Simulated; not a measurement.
A run. Input:

Input:
```yaml
crystal:
  lattice:
    - [5.6852960413, 0.0, 0.0]
    - [-2.8426480206, 4.9236107998, 0.0]
    - [0.0, 0.0, 4.6183332848]
  atoms:
    - { symbol: Ti, position: [0.1706964505, 0.3413929011, 0.75] }
    - { symbol: Ti, position: [0.8293035495, 0.6586070989, 0.25] }
    - { symbol: Ti, position: [0.8293035495, 0.1706964505, 0.25] }
    - { symbol: Ti, position: [0.1706964505, 0.8293035495, 0.75] }
    - { symbol: Ti, position: [0.6586070989, 0.8293035495, 0.75] }
    - { symbol: Ti, position: [0.3413929011, 0.1706964505, 0.25] }
    - { symbol: Ga, position: [0.6666666667, 0.3333333333, 0.75] }
    - { symbol: Ga, position: [0.3333333333, 0.6666666667, 0.25] }
kpoints:
  mp_grid: { grid: [8, 8, 9] }
hamiltonian:
  xc: r2scan
  pseudopotentials: { kind: paw }
scf:
  occupations: { method: gaussian, width: 0.1 }
relax:
  f_tol: 0.01
  max_steps: 60
  cell: { stress_tol: 0.015 }
output: { eigenvalues: true }
```

Output (shortened):

```
Pseudopotential: Ti, paw, valence charge 12
Pseudopotential: Ga, paw, valence charge 13
Functional definition: r2SCAN
Crystal: 8 atoms, lattice volume = 129.277 Å³
Basis set: ecut = 500 eV, 3335 PW (Γ), exchange–correlation on 180×180×144 points (64 copies of the dense FFT grid, shifted against one another)
Bands: 59, of which v1, the nominal top of the filled ones, is band 49 counted from 1 (48 counted from 0)
Symmetry: 24 space group operations
Space group: P63/mmc (ITA 194), of the structure as read, at distance tolerance 5.1e-5 Å
k-points: 50 of 576
SCF iter   1: F=—  HF=-22609.483556 eV  |F-HF|=—  |Δ(HF+E_count)|=         —  Δρ=1.64e-2  dr2=3.50e-1  dr2_τ=6.42e-2  ethr=1.77e-3  ⟨swp⟩=6.4  Hψ=11817  notcnv=0
preconditioner: auto → Kerker (q_TF=auto, 2.605 Å⁻¹)
SCF iter   2: F=—  HF=-22609.631794 eV  |F-HF|=—  |Δ(HF+E_count)|=   1.48e-1  Δρ=5.41e-3  dr2=3.16e-2  dr2_τ=3.17e-3  ethr=3.57e-4  ⟨swp⟩=2.5  Hψ=5927  notcnv=0  defer=161
SCF iter   3: F=—  HF=-22609.633733 eV  |F-HF|=—  |Δ(HF+E_count)|=   1.94e-3  Δρ=3.03e-3  dr2=7.84e-3  dr2_τ=4.79e-4  ethr=3.22e-5  ⟨swp⟩=2.0  Hψ=4047  notcnv=0  defer=161
SCF iter   4: F=—  HF=-22609.636639 eV  |F-HF|=—  |Δ(HF+E_count)|=   2.91e-3  Δρ=1.13e-3  dr2=1.08e-3  dr2_τ=1.13e-4  ethr=8.00e-6  ⟨swp⟩=2.0  Hψ=4045  notcnv=0  defer=161
SCF iter   5: F=—  HF=-22609.637259 eV  |F-HF|=—  |Δ(HF+E_count)|=   6.21e-4  Δρ=2.79e-4  dr2=7.89e-5  dr2_τ=2.21e-6  ethr=1.11e-6  ⟨swp⟩=2.0  Hψ=4047  notcnv=0  defer=161
SCF iter   6: F=—  HF=-22609.637375 eV  |F-HF|=—  |Δ(HF+E_count)|=   1.15e-4  Δρ=6.70e-5  dr2=3.57e-6  dr2_τ=1.87e-7  ethr=8.05e-8  ⟨swp⟩=2.1  Hψ=4236  notcnv=0  defer=161
SCF iter   7: F=—  HF=-22609.637376 eV  |F-HF|=—  |Δ(HF+E_count)|=   9.78e-7  Δρ=1.33e-5  dr2=2.90e-7  dr2_τ=6.79e-9  ethr=3.64e-9  ⟨swp⟩=2.0  Hψ=4070  notcnv=0  defer=161
SCF iter   8: F=-22609.637376 eV  HF=-22609.637376 eV  |F-HF|=1.24e-8  |Δ(HF+E_count)|=   1.48e-7  Δρ=4.45e-6  dr2=4.45e-8  dr2_τ=8.75e-10  ethr=1.02e-10  ⟨swp⟩=10.5  Hψ=11266  notcnv=0
SCF 1 converged in 8 iterations: F = -22609.637376 eV  dr2 = 4.45e-8
relax step   1: F+E_penalty+E_count = -22609.63737579 eV  Δ(F+E_penalty+E_count) = +0.000e0 eV  max|allowed force component| = 9.384e-3 eV/Å  Δτ_max = 0.0000 Å  P = +0.004 GPa  Ω = 129.277 Å³  (8 SCF iters, dr2 threshold 1.00e-7 eV, accepted)
Crystal: 8 atoms, lattice volume = 129.259 Å³
iter 1 solved again at ethr=1.49e-7 eV; its pass at ethr=3.10e-3 eV (dr2=1.46e-4 eV) is discarded
SCF iter   1: F=—  HF=-22609.637020 eV  |F-HF|=—  |Δ(HF+E_count)|=         —  Δρ=2.22e-4  dr2=1.39e-4  dr2_τ=5.33e-4  ethr=1.49e-7  ⟨swp⟩=2.3  Hψ=11885  notcnv=0
preconditioner: auto → Kerker (q_TF=auto, 2.605 Å⁻¹)
SCF iter   2: F=—  HF=-22609.637345 eV  |F-HF|=—  |Δ(HF+E_count)|=   3.25e-4  Δρ=1.10e-4  dr2=4.45e-5  dr2_τ=6.81e-7  ethr=1.42e-7  ⟨swp⟩=2.0  Hψ=5024  notcnv=0
SCF iter   3: F=—  HF=-22609.637326 eV  |F-HF|=—  |Δ(HF+E_count)|=   1.84e-5  Δρ=4.33e-5  dr2=6.52e-6  dr2_τ=1.49e-7  ethr=4.54e-8  ⟨swp⟩=2.0  Hψ=3602  notcnv=0
SCF iter   4: F=—  HF=-22609.637394 eV  |F-HF|=—  |Δ(HF+E_count)|=   6.82e-5  Δρ=1.83e-5  dr2=5.53e-7  dr2_τ=1.34e-8  ethr=6.66e-9  ⟨swp⟩=2.0  Hψ=3678  notcnv=0
SCF iter   5: F=—  HF=-22609.637394 eV  |F-HF|=—  |Δ(HF+E_count)|=   6.41e-8  Δρ=9.40e-6  dr2=1.19e-7  dr2_τ=3.31e-9  ethr=5.64e-10  ⟨swp⟩=2.0  Hψ=4203  notcnv=0
SCF iter   6: F=—  HF=-22609.637394 eV  |F-HF|=—  |Δ(HF+E_count)|=   1.96e-8  Δρ=3.22e-6  dr2=1.14e-8  dr2_τ=5.65e-10  ethr=1.21e-10  ⟨swp⟩=2.0  Hψ=4206  notcnv=0
SCF iter   7: F=-22609.637394 eV  HF=-22609.637394 eV  |F-HF|=5.93e-10  |Δ(HF+E_count)|=   3.70e-9  Δρ=6.99e-7  dr2=1.21e-9  dr2_τ=1.76e-11  ethr=3.89e-12  ⟨swp⟩=4.0  Hψ=9231  notcnv=0
SCF 2 converged in 7 iterations: F = -22609.637394 eV  dr2 = 1.21e-9
relax step   2: F+E_penalty+E_count = -22609.63739423 eV  Δ(F+E_penalty+E_count) = -1.844e-5 eV  max|allowed force component| = 7.194e-3 eV/Å  Δτ_max = 0.0012 Å  P = +0.019 GPa  Ω = 129.259 Å³  energy of the carried Pulay correction = +9.660e-6 eV  (7 SCF …
Crystal: 8 atoms, lattice volume = 129.281 Å³
iter 1 solved again at ethr=2.98e-8 eV; its pass at ethr=3.10e-3 eV (dr2=2.92e-5 eV) is discarded
SCF iter   1: F=—  HF=-22609.637275 eV  |F-HF|=—  |Δ(HF+E_count)|=         —  Δρ=9.72e-5  dr2=2.79e-5  dr2_τ=1.03e-4  ethr=2.98e-8  ⟨swp⟩=2.4  Hψ=12130  notcnv=0
preconditioner: auto → Kerker (q_TF=auto, 2.605 Å⁻¹)
SCF iter   2: F=—  HF=-22609.637340 eV  |F-HF|=—  |Δ(HF+E_count)|=   6.53e-5  Δρ=4.85e-5  dr2=9.02e-6  dr2_τ=1.30e-7  ethr=2.84e-8  ⟨swp⟩=2.0  Hψ=5027  notcnv=0
SCF iter   3: F=—  HF=-22609.637331 eV  |F-HF|=—  |Δ(HF+E_count)|=   9.15e-6  Δρ=1.95e-5  dr2=1.30e-6  dr2_τ=2.86e-8  ethr=9.21e-9  ⟨swp⟩=2.0  Hψ=3602  notcnv=0
SCF iter   4: F=—  HF=-22609.637397 eV  |F-HF|=—  |Δ(HF+E_count)|=   6.58e-5  Δρ=8.41e-6  dr2=1.19e-7  dr2_τ=2.89e-9  ethr=1.33e-9  ⟨swp⟩=2.0  Hψ=3677  notcnv=0
SCF iter   5: F=—  HF=-22609.637397 eV  |F-HF|=—  |Δ(HF+E_count)|=   1.62e-8  Δρ=4.45e-6  dr2=2.77e-8  dr2_τ=7.79e-10  ethr=1.21e-10  ⟨swp⟩=2.0  Hψ=4200  notcnv=0
SCF iter   6: F=-22609.637397 eV  HF=-22609.637397 eV  |F-HF|=1.16e-10  |Δ(HF+E_count)|=   3.13e-9  Δρ=1.50e-6  dr2=2.46e-9  dr2_τ=1.23e-10  ethr=2.57e-12  ⟨swp⟩=3.0  Hψ=11440  notcnv=0
SCF 3 converged in 6 iterations: F = -22609.637397 eV  dr2 = 2.46e-9
relax step   3: F+E_penalty+E_count = -22609.63739689 eV  Δ(F+E_penalty+E_count) = -2.661e-6 eV  max|allowed force component| = 6.308e-5 eV/Å  Δτ_max = 0.0005 Å  P = -0.001 GPa  Ω = 129.281 Å³  energy of the carried Pulay correction = -2.553e-6 eV  (6 SCF …
Crystal: 8 atoms, lattice volume = 129.281 Å³
iter 1 solved again at ethr=4.52e-7 eV; its pass at ethr=3.10e-3 eV (dr2=4.43e-4 eV) is discarded
SCF iter   1: F=—  HF=-22609.637330 eV  |F-HF|=—  |Δ(HF+E_count)|=         —  Δρ=1.65e-6  dr2=2.83e-9  dr2_τ=5.84e-10  ethr=4.52e-7  ⟨swp⟩=3.0  Hψ=18120  notcnv=0
preconditioner: auto → Kerker (q_TF=auto, 2.605 Å⁻¹)
SCF iter   2: F=—  HF=-22609.637396 eV  |F-HF|=—  |Δ(HF+E_count)|=   6.64e-5  Δρ=1.04e-6  dr2=1.29e-9  dr2_τ=8.66e-11  ethr=2.88e-12  ⟨swp⟩=3.6  Hψ=7905  notcnv=0
SCF iter   3: F=—  HF=-22609.637396 eV  |F-HF|=—  |Δ(HF+E_count)|=  2.26e-10  Δρ=5.37e-7  dr2=4.41e-10  dr2_τ=1.74e-11  ethr=1.32e-12  ⟨swp⟩=2.6  Hψ=3986  notcnv=0
SCF iter   4: F=—  HF=-22609.637396 eV  |F-HF|=—  |Δ(HF+E_count)|=  8.37e-11  Δρ=1.95e-7  dr2=2.50e-11  dr2_τ=2.15e-12  ethr=1.00e-12  ⟨swp⟩=2.0  Hψ=4138  notcnv=0
SCF iter   5: F=-22609.637396 eV  HF=-22609.637396 eV  |F-HF|=7.28e-12  |Δ(HF+E_count)|=  1.82e-11  Δρ=8.36e-8  dr2=5.03e-12  dr2_τ=3.50e-13  ethr=1.00e-12  ⟨swp⟩=6.2  Hψ=12396  notcnv=0
SCF 4 converged in 5 iterations: F = -22609.637396 eV  dr2 = 5.03e-12
relax step   4: F+E_penalty+E_count = -22609.63739619 eV  Δ(F+E_penalty+E_count) = +7.005e-7 eV  max|allowed force component| = 7.270e-5 eV/Å  Δτ_max = 0.0000 Å  P = -0.001 GPa  Ω = 129.281 Å³  stress off target by 2.02e-3 GPa  SCF on the basis re-selected at …
basis re-selected at this cell: Δ(F+E_penalty+E_count) = +7.005e-7 eV, ΔP = +0.000 GPa vs the last step
the relaxation is at rest under the 24 symmetry operations that the run kept from its start: a minimum is not shown …
SCF converged after 5 iterations
Stability not checked: this state was not tested for a lower state beside it, because too few of the mixer's solves of this state at the end of the SCF gave a …
Free energy (F): -22609.637396 eV
Harris-Foulkes:  -22609.637396 eV  (|F-HF|=7.28e-12)
Internal energy: -22609.614814 eV  (E = F + TS)
E sigma→0 (E₀):  -22609.626105 eV
Entropy (-TS):   -0.022583 eV (-2.823 meV/atom)
Fermi energy:    13.600252 eV
--- Per-component energies (eV) ---
  E_band       = -964.021148
  E_kinetic    = 1873.324057
  E_local      = -8000.188167  (includes V_loc(G=0)·N_el)
  E_nonlocal   = 895.334868
  E_hartree    = 3526.066614
  E_xc         = -686.458029
  E_vxc        = -922.614631  (∫ρ·V_xc dr)
  E_paw        = -10344.413497  (= ΣΔE_a)
  E_vpaw       = -1923.783440  (= ΣTr[D̂ρ^β])
  E_aug_tail   = 0.000449  (compensation charges beyond the density's cutoff)
  E_vtau       = 61.772535  (kinetic-family band-sum trace: ∫τ·v_τ [+ j·A + Jᵃ·Aᵃ] dr)
  E_ewald      = -9870.454226
  E_core_change = -2.826883  (= ΣΔE_core)
  E_smearing   = -0.022583  (= −TS)
  E_closure    = 0.000000  (closes the sum)
  Σ components = -22609.637396   (vs F -22609.637396, Δ=0.00e0)
  [band-id]    e_kinetic+e_local+e_nonlocal+2·e_hartree+e_vxc+e_vpaw+e_augmentation_tail+e_vtau = -964.021102   (vs E_band -964.021148, Δ=4.68e-5)
--- Forces (eV/Å), atoms counted from 1 ---
  atom   1  Ti     0.00000000    -0.00007270     0.00000000
  atom   2  Ti     0.00000000     0.00007270     0.00000000
  atom   3  Ti     0.00006296    -0.00003635     0.00000000
  atom   4  Ti    -0.00006296     0.00003635     0.00000000
  atom   5  Ti     0.00006296     0.00003635     0.00000000
  atom   6  Ti    -0.00006296    -0.00003635     0.00000000
  atom   7  Ga     0.00000000     0.00000000     0.00000000
  atom   8  Ga     0.00000000     0.00000000     0.00000000
  max |Σ_I F_I| component: 1.04e-17 eV/Å
--- Stress (GPa, compression-positive) ---
       -0.000641       0.000000       0.000000
        0.000000      -0.000641       0.000000
        0.000000       0.000000      -0.002017
  P = ⅓ Tr σ = -0.0011 GPa (-0.011 kbar)
--- Band table (eV; the first three rows and the last of 50) ---
  k-point 0: bands = ["-45.3875", "-45.2818", "-45.2738", "-45.2738", "-45.2234", "-45.2234", "-20.8652", "-20.8634", "-20.7237", "-20.7107", "-20.7107", "-20.6500", "-20.6500", "-20.6408", "-20.6408", "-20.4786", "-20.3890", "-20.3890", "-20.3258", …
  k-point 1: bands = ["-45.3843", "-45.2850", "-45.2723", "-45.2723", "-45.2249", "-45.2249", "-20.8637", "-20.8593", "-20.7426", "-20.7426", "-20.7164", "-20.6655", "-20.6655", "-20.5988", "-20.5988", "-20.4731", "-20.3825", "-20.3825", "-20.3398", …
  k-point 2: bands = ["-45.3752", "-45.2942", "-45.2679", "-45.2679", "-45.2292", "-45.2292", "-20.8595", "-20.8508", "-20.7804", "-20.7804", "-20.7026", "-20.7026", "-20.6918", "-20.5324", "-20.5324", "-20.4572", "-20.3799", "-20.3711", "-20.3711", …
  k-point 49: bands = ["-45.3058", "-45.3051", "-45.2865", "-45.2706", "-45.2497", "-45.2468", "-20.7878", "-20.7748", "-20.7215", "-20.7060", "-20.6684", "-20.6421", "-20.5539", "-20.5448", "-20.5343", "-20.5209", "-20.4418", "-20.4325", "-20.3432", …
--- Relaxed structure (3 steps of the walk, 3 accepted, 1 SCFs on fresh bases) ---
  F+E_penalty+E_count = -22609.63739619 eV   max|allowed force component| = 7.270e-5 eV/Å   (the final SCF, on the basis selected at the relaxed cell)
  cell:  # Å, volume = 129.2808 Å³
    - [5.684767369113379, -2.8865035239769913e-11, 0.0]
    - [-2.8423836845316917, 4.923152956271447, 0.0]
    - [0.0, 0.0, 4.619320859819034]
  atoms:
    - { symbol: Ti, position: [0.17062765094730076, 0.3412553018946015, 0.75] }
    - { symbol: Ti, position: [0.8293723490526993, 0.6587446981053985, 0.25] }
    - { symbol: Ti, position: [0.8293723490526992, 0.17062765094730079, 0.25] }
    - { symbol: Ti, position: [0.1706276509473009, 0.8293723490526994, 0.75] }
    - { symbol: Ti, position: [0.6587446981053986, 0.8293723490526993, 0.75] }
    - { symbol: Ti, position: [0.3412553018946015, 0.17062765094730076, 0.25] }
    - { symbol: Ga, position: [0.6666666666666667, 0.3333333333333333, 0.75] }
    - { symbol: Ga, position: [0.3333333333333333, 0.6666666666666667, 0.25] }
```

Cost: about 4 core-minutes (a rough figure) on shared cores.

Space group P6_3/mmc. The workflow started from a Materials Project entry (that database holds measured and hypothetical structures alike); the Crystallography Open Database files this formula in space group No. 194, but the cells were not matched. Its standing as an ambient phase is unchecked. The cell was relaxed with r²SCAN under the symmetry of its start; whether a distortion lowers the energy is not shown. The run is not spin-polarised. Spin–orbit coupling is left out wherever it is not named.

Potentials: the later of the program's two PAW sets.

The program is a plane-wave DFT code.
